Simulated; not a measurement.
Input file for the program:

Input:
```yaml
crystal:
  lattice:
    - [5.7635365056, 0.0, 0.0]
    - [0.0, 5.7635365056, 0.0]
    - [0.0, 0.0, 5.7635365056]
  atoms:
    - { symbol: Cs, position: [0.0, 0.0, 0.0] }
    - { symbol: Pb, position: [0.5, 0.5, 0.5] }
    - { symbol: Br, position: [0.0, 0.5, 0.5] }
    - { symbol: Br, position: [0.5, 0.5, 0.0] }
    - { symbol: Br, position: [0.5, 0.0, 0.5] }
kpoints:
  mp_grid: { grid: [5, 5, 5] }
  band_path:
    path:
      - [[0.0, 0.0, 0.0], [0.0, 0.5, 0.0], [0.5, 0.5, 0.0], [0.0, 0.0, 0.0], [0.5, 0.5, 0.5], [0.0, 0.5, 0.0]]  # Γ-X-M-Γ-R-X
      - [[0.5, 0.5, 0.5], [0.5, 0.5, 0.0]]  # R-M
      - [VBM, CBM]
    npoints: 18
basis: { xc_grid: 2 }
hamiltonian:
  xc: lda
  pseudopotentials: { kind: paw }
scf:
  n_extra_bands: 10
  convergence: { dr2_threshold: 0.0000000001 }
  occupations: { method: fixed }
checkpoint: { write: static.run }
output:
  forces: true
  stress: true
  eigenvalues: true
  cutoff_correction: 700 eV
  dos:
    e_range: [-15.0, 12.0]
    de: 0.05
    nscf_kmesh: { grid: [7, 7, 7] }
    projected: { site_lists: { cell: [Br, Cs, Pb] } }
```

Output (shortened):

```
Pseudopotential: Cs, paw, valence charge 9
Pseudopotential: Pb, paw, valence charge 14
Pseudopotential: Br, paw, valence charge 7
Functional definition: SPW92
Crystal: 5 atoms, lattice volume = 191.455 Å³
Basis set: ecut = 420 eV, 3743 PW (Γ), exchange–correlation on 80×80×80 points (8 copies of the dense FFT grid, shifted against one another)
Bands: 32, of which v1, the nominal top of the filled ones, is band 22 counted from 1 (21 counted from 0)
Symmetry: 48 space group operations
Space group: Pm-3m (ITA 221), of the structure as read, at distance tolerance 5.8e-5 Å
k-points: 10 of 125
SCF iter   1: F=—  HF=-25194.979656 eV  |F-HF|=—  |Δ(HF+E_count)|=         —  Δρ=3.79e-3  dr2=1.99e-2  ethr=1.77e-3  ⟨swp⟩=5.2  Hψ=1384  notcnv=0  defer=58
preconditioner: auto → Resta (q_TF=auto, 2.135 Å⁻¹)
SCF iter   2: F=—  HF=-25194.974856 eV  |F-HF|=—  |Δ(HF+E_count)|=   4.80e-3  Δρ=2.00e-3  dr2=5.82e-3  ethr=4.52e-5  ⟨swp⟩=2.5  Hψ=595  notcnv=0  defer=78
SCF iter   3: F=—  HF=-25194.973501 eV  |F-HF|=—  |Δ(HF+E_count)|=   1.36e-3  Δρ=2.07e-4  dr2=7.64e-5  ethr=1.32e-5  ⟨swp⟩=2.7  Hψ=528  notcnv=0  defer=78
SCF iter   4: F=—  HF=-25194.973511 eV  |F-HF|=—  |Δ(HF+E_count)|=   1.09e-5  Δρ=6.66e-5  dr2=1.11e-5  ethr=1.74e-7  ⟨swp⟩=2.2  Hψ=536  notcnv=0  defer=75
SCF iter   5: F=—  HF=-25194.973498 eV  |F-HF|=—  |Δ(HF+E_count)|=   1.39e-5  Δρ=1.50e-5  dr2=5.72e-7  ethr=2.53e-8  ⟨swp⟩=2.0  Hψ=504  notcnv=0  defer=47
SCF iter   6: F=—  HF=-25194.973506 eV  |F-HF|=—  |Δ(HF+E_count)|=   8.30e-6  Δρ=2.36e-6  dr2=2.37e-8  ethr=1.30e-9  ⟨swp⟩=2.3  Hψ=499  notcnv=0  defer=35
SCF iter   7: F=—  HF=-25194.973506 eV  |F-HF|=—  |Δ(HF+E_count)|=   6.58e-9  Δρ=4.70e-7  dr2=6.76e-10  ethr=5.39e-11  ⟨swp⟩=2.0  Hψ=512  notcnv=0  defer=35
SCF iter   8: F=-25194.973506 eV  HF=-25194.973506 eV  |F-HF|=7.28e-12  |Δ(HF+E_count)|=  1.38e-10  Δρ=1.05e-7  dr2=2.45e-11  ethr=1.00e-12  ⟨swp⟩=14.9  Hψ=2457  notcnv=0
SCF 1 converged in 8 iterations: F = -25194.973506 eV  dr2 = 2.45e-11
NSCF: frozen V_eff on 20 k-points
NSCF: frozen V_eff on 20 k-points
NSCF: frozen V_eff on 18 k-points
NSCF: frozen V_eff on 3 k-points
NSCF: frozen V_eff on 3 k-points
NSCF: frozen V_eff on 3 k-points
NSCF: frozen V_eff on 3 k-points
NSCF: frozen V_eff on 3 k-points
NSCF: frozen V_eff on 129 k-points
NSCF: frozen V_eff on 20 k-points
SCF converged after 8 iterations
Free energy (F): -25194.973506 eV
Harris-Foulkes:  -25194.973506 eV  (|F-HF|=7.28e-12)
Internal energy: -25194.973506 eV  (E = F + TS)
E sigma→0 (E₀):  -25194.973506 eV
Estimated correction to a cutoff of 700 eV: -0.006170 eV
Fermi energy:    3.510303 eV
--- Per-component energies (eV) ---
  E_band       = -232.919227
  E_kinetic    = 833.223519
  E_local      = -2608.635326  (includes V_loc(G=0)·N_el)
  E_nonlocal   = 602.414341
  E_hartree    = 954.267373
  E_xc         = -1177.065951
  E_vxc        = -576.383201  (∫ρ·V_xc dr)
  E_paw        = -21485.262268  (= ΣΔE_a)
  E_vpaw       = -392.073319  (= ΣTr[D̂ρ^β])
  E_aug_tail   = 0.000042  (compensation charges beyond the density's cutoff)
  E_ewald      = -2314.727613
  E_core_change = 0.812377  (= ΣΔE_core)
  E_smearing   =  0.000000  (= −TS)
  E_closure    =  0.000000  (closes the sum)
  Σ components = -25194.973506   (vs F -25194.973506, Δ=0.00e0)
  [band-id]    e_kinetic+e_local+e_nonlocal+2·e_hartree+e_vxc+e_vpaw+e_augmentation_tail = -232.919198   (vs E_band -232.919227, Δ=2.92e-5)
--- Forces (eV/Å), atoms counted from 1 ---
  atom   1  Cs     0.00000000     0.00000000     0.00000000
  atom   2  Pb     0.00000000     0.00000000     0.00000000
  atom   3  Br     0.00000000     0.00000000     0.00000000
  atom   4  Br     0.00000000     0.00000000     0.00000000
  atom   5  Br     0.00000000     0.00000000     0.00000000
  max |Σ_I F_I| component: 0.0 eV/Å
--- Stress (GPa, compression-positive) ---
        0.000891       0.000000       0.000000
        0.000000       0.000891       0.000000
        0.000000       0.000000       0.000891
  P = ⅓ Tr σ = 0.0009 GPa (0.009 kbar)
--- Band table (eV; the first three rows and the last of 10) ---
  k-point 0: bands = ["-17.4120", "-12.7634", "-12.7634", "-12.5176", "-12.5176", "-12.5176", "-11.0690", "-10.1707", "-10.1707", "-4.1545", "-4.1545", "-4.1545", "-2.9667", "-0.6006", "-0.6006", "-0.6006", "1.7523", "1.7523", "1.7523", "1.9036", "1.9036", …
  k-point 1: bands = ["-17.4114", "-12.7634", "-12.7319", "-12.5181", "-12.5181", "-12.5175", "-11.0173", "-10.2803", "-10.1699", "-4.1476", "-4.1476", "-4.1473", "-3.3691", "-0.5696", "-0.5696", "0.1572", "1.6931", "1.7013", "1.7013", "1.8517", "1.8517", …
  k-point 2: bands = ["-17.4105", "-12.7633", "-12.6795", "-12.5189", "-12.5189", "-12.5175", "-10.8634", "-10.5299", "-10.1685", "-4.1364", "-4.1364", "-4.1361", "-3.7895", "-0.5166", "-0.5166", "0.9410", "1.6025", "1.6110", "1.6110", "1.7762", "1.7762", …
  k-point 9: bands = ["-17.4082", "-12.6245", "-12.6245", "-12.5203", "-12.5203", "-12.5203", "-10.6577", "-10.5632", "-10.5632", "-5.1192", "-4.1936", "-4.1936", "-4.1811", "0.9320", "1.0139", "1.0139", "1.4029", "1.4029", "2.2049", "2.2049", "2.2503", …
```

Cost: roughly 60 core-seconds on shared cores.

This is a known high-temperature phase of the composition, computed here at zero pressure and temperature. The LDA relaxation kept the symmetry of its start; of distortions, only those at the zone centre were tested, and some modes there are weakly imaginary. Scalar-relativistic: spin–orbit coupling is off unless named, which matters more the heavier the elements. The 5×5×5 mesh misses R, where both band edges lie (gap 1.15 eV on the band path, 2.46 eV on the mesh), so the printed Fermi energy is only the highest filled level on the mesh; the valence-band maximum is at 4.28 eV.

Potentials: the later of the program's two PAW sets.

The program is a plane-wave DFT code.
